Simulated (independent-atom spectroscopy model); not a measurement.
Simulated for a thin foil from relativistic binary-encounter-Bethe cross sections with tabulated yields, Coster-Kronig feeding and branching; no absorption or detector response. Only a fixed set of main lines is modelled (Kα, Kβ; from Sc Lℓ, Lη, Lα, Lβ1-4,6,15, Lγ1-3; from Gd Mα and Mβ, which are rough), and Siegbahn partners within 80 eV are merged at their weighted mean. Lines under 0.5 % are left out. Conditions: 80 keV beam, spectrum up to 10 keV.

**Question.** Which composition gives this spectrum?

```tsv
energy (keV)	relative intensity
0.743	7.4
0.760	1.9
0.851	100.0
0.868	27.5
0.940	5.3
1.348	33.5
1.388	11.8
5.943	1.1
6.716	24.8
7.471	2.0
7.472	88.2
7.526	10.8
7.653	2.8
7.910	4.2
8.265	12.0
8.757	1.9
9.072	1.2
```

In this model the signal per atom, relative to the largest, is 0.854 for the peak at 0.851, 1.00 for the peak at 1.348.

A. HoNi₂
B. Ho₃Ni₂
C. Ho₂Ni₇
D. Ho₃Ni

**Answer.** C. Assignments: 0.743 Ni Lℓ, 0.760 Ni Lη, 0.851 Ni Lα1,2, 0.868 Ni Lβ1, 0.940 Ni Lβ3,4, 1.348 Ho Mα1,2, 1.388 Ho Mβ, 5.943 Ho Lℓ, 6.716 Ho Lα1,2, 7.471 Ho Lβ4, 7.472 Ni Kα1,2, 7.526 Ho Lβ1, 7.653 Ho Lβ3, 7.910 Ho Lβ2,15, 8.265 Ni Kβ1,3, 8.757 Ho Lγ1, 9.072 Ho Lγ2,3. Intensity over signal per atom gives Ni 100.0/0.854 ≈ 120, Ho 33.5/1.00 ≈ 33, in the ratio 7 : 2.
